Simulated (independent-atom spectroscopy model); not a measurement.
# Angle-resolved photoemission from 0.5 nm Nb on Si

Calculated: angle-resolved photoelectron peak ratio of a uniform film on a substrate, with effective attenuation lengths from TPP-2M inelastic mean free paths (nominal band gaps) corrected for elastic scattering by the single-scattering albedo, Dirac-Hartree-Slater cross sections, magic-angle geometry in the dipole approximation. Angles are from the surface normal. Film Nb (8.06 g/cm³) on Si (2.33 g/cm³), photon energy 1486.7 eV, peaks Nb 3p3/2 (film) and Si 2s (substrate).

Attenuation lengths: 1.63 nm for the film peak in the film, 1.88 nm for the substrate peak in the film and 2.75 nm in the substrate.

The ratio is R = R∞·[1 − exp(−d/(L_f cos θ))]/exp(−d/(L_s cos θ)), with L_f and L_s the first two lengths and R∞ = 3.605 the ratio of the bulk signals, which holds the third.

```
emission angle (°)  film/substrate ratio
                 0                  1.24
                10                  1.27
                20                  1.33
                30                  1.46
                40                  1.69
                45                  1.85
                50                  2.07
                55                  2.38
```
